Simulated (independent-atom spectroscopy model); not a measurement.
**X-ray fluorescence of La₂YC₆**

Material: La₂YC₆, density 5.049 g/cm³ (from a DFT-relaxed cell). Simulated primary fluorescence of a thick homogeneous sample (Sherman equation, xraylib cascade cross sections); no secondary enhancement or detector response. Only a fixed set of main lines is modelled (Kα, Kβ; from Sc Lℓ, Lη, Lα, Lβ1-4,6,15, Lγ1-3; from Gd Mα and Mβ, which are rough), and Siegbahn partners within 80 eV are merged at their weighted mean. Lines under 1 keV or 0.3 % are left out.

Input settings:

```yaml
task: "xrf"
elements: ["La", "Y", "C"]
counts: [2, 1, 6]
density: 5.049   # g/cm^3
photon_energy: 22.163   # keV
incidence_angle: 30   # deg
take_off_angle: 60   # deg
```

Conditions: 22.163 keV photons, incidence 30°, take-off 60° from the surface.

```
energy (keV)  assignment  relative intensity  depth (μm)
       4.649    La Lα1,2                 2.4         4.9
       5.042      La Lβ1                 1.7         5.8
       5.062      La Lβ4                0.45         5.9
       5.143      La Lβ3                0.71         6.1
       5.384   La Lβ2,15                0.54         6.7
      14.933     Y Kα1,2               100.0          19
      16.734     Y Kβ1,3                18.7          22
      17.013       Y Kβ2                 2.6          22
```

The depth is the 1/e sampling depth of each line in this geometry.

Task: How do the shares of the listed intensity compare with the atomic fractions?

Result: Y: 95.4 % of the intensity, 11.1 % of the atoms; La: 4.6 % of the intensity, 22.2 % of the atoms. Excitation, fluorescence yield and absorption in the matrix differ from line to line. No peak is listed for C (not excited, outside the range or under the cut).
